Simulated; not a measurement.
ScSiO:
```yaml
crystal:
  lattice:
    - [3.23192, 0.00000, 0.00000]
    - [0.00000, 3.23192, 0.00000]
    - [0.00000, 0.00000, 7.44911]
  atoms:
    - { symbol: Sc, position: [0.00000, 0.50000, 0.66633] }
    - { symbol: Sc, position: [0.50000, 0.00000, 0.33367] }
    - { symbol: Si, position: [0.00000, 0.00000, 0.00000] }
    - { symbol: Si, position: [0.50000, 0.50000, 0.00000] }
    - { symbol: O, position: [0.50000, 0.00000, 0.61194] }
    - { symbol: O, position: [0.00000, 0.50000, 0.38806] }
```

This is the PBEsol-relaxed structure.

Task: All from DFT-PBEsol with PAW potentials, unless another level is named. Predict the electronic character.

Result: metallic (no gap).

Task: And the density of states at the Fermi level?

Result: 0.36 states/eV per atom (mean over ±0.08 eV).

Task: Predict the formation energy from the elements (no fitted shifts).

Result: -188 kJ/mol of atoms.

Space group P4/nmm. The start of the workflow was typed in or built on a structure type; neither database checked (COD, Materials Project) lists it. Its standing as an ambient phase is unchecked. The PBEsol relaxation kept the symmetry of its start; phonons show weakly imaginary modes. The run is not spin-polarised. The references are the lowest solids computed at this level, not always the standard phases (solids in place of the gases).

Potentials: the earlier of the program's two PAW sets. The files were generated under PBE; for other functionals the program regenerates the frozen cores, and for LDA and PBEsol the local potential too.
